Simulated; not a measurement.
The relaxed structure here is a generated cell of Pt: the first start was made by placing the elements on the sites of a structure type, and the end was not matched to a known phase here, so it may be hypothetical. Known forms of Pt include space group No. 225.

One stationary structure of Pt. Space group Pa-3 (No. 205). Calculation: r2SCAN (plane waves to 500 eV, PAW, scalar-relativistic).

```cif
data_Pt8
_chemical_formula_sum 'Pt8'
_space_group_name_H-M_alt 'Pa-3'
_space_group_IT_number 205
_space_group_name_Hall '-P 2ac 2ab 3'
_cell_length_a 5.03198
_cell_length_b 5.03198
_cell_length_c 5.03198
_cell_angle_alpha 90.000
_cell_angle_beta 90.000
_cell_angle_gamma 90.000
loop_
_atom_site_label
_atom_site_type_symbol
_atom_site_symmetry_multiplicity
_atom_site_Wyckoff_symbol
_atom_site_fract_x
_atom_site_fract_y
_atom_site_fract_z
_atom_site_occupancy
Pt1 Pt 8 c 0.15472 0.15472 0.15472 1
```

- Volume per atom = 15.93 Å³
- Band gap = zero (metallic)
- Density of states at the Fermi level = about 2.3 states/eV/atom (0.05 eV Fermi–Dirac broadening, 9×9×9 k-mesh)
- Shortest distances = Pt–Pt 2.69 Å
- k-mesh = 9×9×9

Band energies at high-symmetry points (eV from the Fermi level; labels of this space group; no spin-orbit coupling), from −5 eV up to 0.8 eV:

| point | energies |
|---|---|
| Γ | -4.85 -4.85 -4.85 -4.17 -4.17 -3.97 -3.88 -3.88 -3.88 -3.69 -3.69 -3.51 -3.40 -3.40 -3.40 -2.47 -2.47 -2.47 -1.82 -1.82 -1.82 -1.65 -1.65 -1.65 -0.99 -0.99 -0.55 -0.55 -0.55 -0.31 -0.31 |
| X | -4.88 -4.88 -4.75 -4.75 -4.62 -4.62 -4.43 -4.43 -4.04 -4.04 -3.62 -3.62 -3.38 -3.38 -3.10 -3.10 -2.75 -2.75 -1.96 -1.96 -1.85 -1.85 -1.77 -1.77 -1.43 -1.43 -0.68 -0.68 -0.41 -0.41 -0.15 -0.15 0.12 0.12 |
| M | -4.36 -4.36 -4.36 -4.36 -3.86 -3.86 -3.86 -3.86 -3.21 -3.21 -3.21 -3.21 -2.54 -2.54 -2.54 -2.54 -1.47 -1.47 -1.47 -1.47 -0.83 -0.83 -0.83 -0.83 -0.18 -0.18 -0.18 -0.18 0.16 0.16 0.16 0.16 |
| R | -4.45 -4.45 -4.45 -4.45 -4.06 -4.06 -4.06 -4.06 -3.90 -3.90 -3.90 -3.90 -1.63 -1.63 -1.63 -1.63 -1.00 -1.00 -1.00 -1.00 -0.48 -0.48 -0.48 -0.48 -0.46 -0.46 -0.46 -0.46 0.39 0.39 0.39 0.39 |
| X1 | -4.88 -4.88 -4.75 -4.75 -4.62 -4.62 -4.43 -4.43 -4.04 -4.04 -3.62 -3.62 -3.38 -3.38 -3.10 -3.10 -2.75 -2.75 -1.96 -1.96 -1.85 -1.85 -1.77 -1.77 -1.43 -1.43 -0.68 -0.68 -0.41 -0.41 -0.15 -0.15 0.12 0.12 |

The calculation was run without spin polarisation, so it does not test whether this cell would be magnetic.

The run could not lose the symmetry of its start: the end is stationary, and may be a saddle point rather than a minimum.
